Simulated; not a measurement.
Here is the system:

WC (CsCl type, Pm-3m), a = b = c = 2.7043 Å, α = β = γ = 90.00°.

This is the PBEsol-relaxed structure.

Question: All from PBEsol in a plane-wave PAW code, unless another level is named. Give the electronic character.

Answer: metallic (no gap).

Question: And the formation energy from the elements (no fitted shifts)?

Answer: 0.65 eV/atom.

Question: And the density of states at the Fermi level?

Answer: 0.32 states/eV per atom (mean over ±0.08 eV).

Question: Predict the gap with spin–orbit coupling.

Answer: none (metallic).

The cell is a constructed one: a structure type filled with these elements; neither database checked (COD, Materials Project) lists it. It is not the phase usual at ambient conditions (space group No. 187). Symmetry was held in the PBEsol relaxation; of distortions, only those at the zone centre were tested. No spin polarisation was allowed. The references are the lowest solids computed at this level, not always the standard phases. Spin–orbit coupling is left out wherever it is not named.

Potentials: the earlier of the program's two PAW sets. The files were generated under PBE; for other functionals the program regenerates the frozen cores, and for LDA and PBEsol the local potential too.
